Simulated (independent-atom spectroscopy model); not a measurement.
Calculated for a thin film: kinematic factor at the mean atomic weight, Rutherford cross section in the laboratory frame with L'Ecuyer screening, area = atoms × cross section. Energy loss, isotope splitting and nuclear resonances are left out, resolution is ideal, and atoms about as light as the ion give no peak. Conditions: 2 MeV ⁴He ions, scattering angle 165°.

Question: Which composition gives this spectrum?

```
energy (keV)  relative intensity
         433                0.35
        1531                 4.5
        1836               100.0
```

In this model the signal per atom, relative to the largest, is 0.00349 for the peak at 433, 0.134 for the peak at 1531, 1.00 for the peak at 1836.

A. CoB₂W₂
B. Co₂₁B₆W₂
C. CoB₃W₃
D. CoBW

Answer: C. Assignments: 433 B, 1531 Co, 1836 W. Intensity over signal per atom gives B 0.35/0.00349 ≈ 100, Co 4.5/0.134 ≈ 33, W 100.0/1.00 ≈ 100, in the ratio 3 : 1 : 3.
